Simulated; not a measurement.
KCr₃O₈:
```
KCr3O8
1.0
    4.30766     2.70676     0.00000
   -4.30766     2.70676     0.00000
   -0.55190     0.00000     7.60608
K Cr O
1 3 8
Direct
  0.00000   0.00000   0.00000
  0.00000   0.00000   0.50000
  0.36802   0.63198   0.70459
  0.63198   0.36802   0.29541
  0.21680   0.78320   0.55989
  0.78320   0.21680   0.44011
  0.68487   0.31513   0.09859
  0.31513   0.68487   0.90141
  0.77912   0.72916   0.32266
  0.22088   0.27084   0.67734
  0.72916   0.77912   0.67734
  0.27084   0.22088   0.32266
```
The run is spin-polarised; directions of the spins, atom by atom: 0 ↓ 0 0 0 0 0 0 0 0 0 0.

Relaxed with PBEsol. Special points in fractions of this cell's reciprocal vectors: Γ (0.000, 0.000, 0.000); C (0.349, 0.349, 0.000); C2 (-0.349, 0.651, 0.000); Y2 (-0.500, 0.500, 0.000); M2 (-0.500, 0.500, 0.500); D (-0.341, 0.659, 0.500); D2 (0.341, 0.341, 0.500); A (0.000, 0.000, 0.500); L2 (0.000, 0.500, 0.500); V2 (0.000, 0.500, 0.000).

### Question
List the band energies nearest the valence-band maximum at these points for DFT-PBEsol with PAW potentials.

### Answer
In eV from the valence-band maximum; about four levels below and three above (degenerate sets whole), none deeper than 8.9 eV; points with the same levels are listed once.

```csv
k,below,above
Γ ↑,-2.42 -2.28 -1.95 -1.75,0.29 0.57 1.24
C ↑,-2.65 -2.21 -2.16 -1.91,0.82 0.90 1.30
Y2 ↑,-2.37 -2.21 -2.17 -1.79,0.84 1.05 1.10
M2 ↑,-2.27 -2.26 -2.16 -1.92,0.80 1.11 1.20
D ↑,-2.54 -2.23 -2.22 -2.02,0.78 1.02 1.34 1.34
A ↑,-2.39 -2.23 -1.98 -1.65,0.36 0.65 1.19
L2 ↑,-2.43 -2.37 -2.14 -2.14,0.55 1.30 1.41
V2 ↑,-2.42 -2.38 -2.13 -2.07,0.52 1.40 1.43
Γ ↓,-1.86 -1.12 -0.64 -0.38,0.82 1.02 1.12
C ↓,-1.96 -0.53 -0.40 -0.15,0.75 1.21 1.25
Y2 ↓,-1.89 -0.54 -0.29 -0.23,0.85 1.03 1.10
M2 ↓,-2.02 -0.50 -0.30 -0.21,0.98 0.98 1.00
D ↓,-2.07 -0.55 -0.34 -0.11,0.81 1.08 1.28
A ↓,-1.73 -1.07 -0.61 -0.38,0.85 0.97 1.21
L2 ↓,-2.17 -0.90 -0.39 0.00,0.98 1.09 1.26
V2 ↓,-2.11 -0.91 -0.41 -0.01,0.95 1.19 1.25
```

Space group C2/m. The first step of the workflow began from a Materials Project structure, measured or hypothetical; the Crystallography Open Database files this formula in space group No. 12, but the cells were not matched. Its standing as an ambient phase is unchecked. The cell was relaxed with PBEsol under the symmetry of its start; whether a distortion lowers the energy is not shown. Spin order of the final state: ferromagnetic. The cell holds one strongly magnetic Cr, so antiferromagnetic order between such atoms, which needs a larger cell, was not tried, and this is not a proven ground state. No Hubbard U is applied.

Potentials: the earlier of the program's two PAW sets. The files were generated under PBE; for other functionals the program regenerates the frozen cores, and for LDA and PBEsol the local potential too.
